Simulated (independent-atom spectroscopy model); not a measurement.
**Ho₅Pt₃: electron backscattering and penetration**

Material: Ho₅Pt₃, density 12.388 g/cm³ (from a DFT-relaxed cell). Monte Carlo simulation with 6000 electron tracks, free-atom Dirac elastic cross sections and the Joy-Luo stopping power; no straggling, secondaries or channelling.

Beam tilt 30° from the normal.

```tsv
beam (keV)	backscatter coefficient	mean exit energy / beam energy	depth holding 99 % of tracks (nm)	median deposition depth (nm)	radius holding 90 % of exits (nm)
10	0.50	0.77	270	76	140
15	0.50	0.78	500	140	270
25	0.51	0.78	1100	310	590
```

Run: 0.94 s of CPU time on 1 thread of Intel(R) Xeon(R) Processor @ 2.60GHz (shared host), peak memory 0.87 GiB.
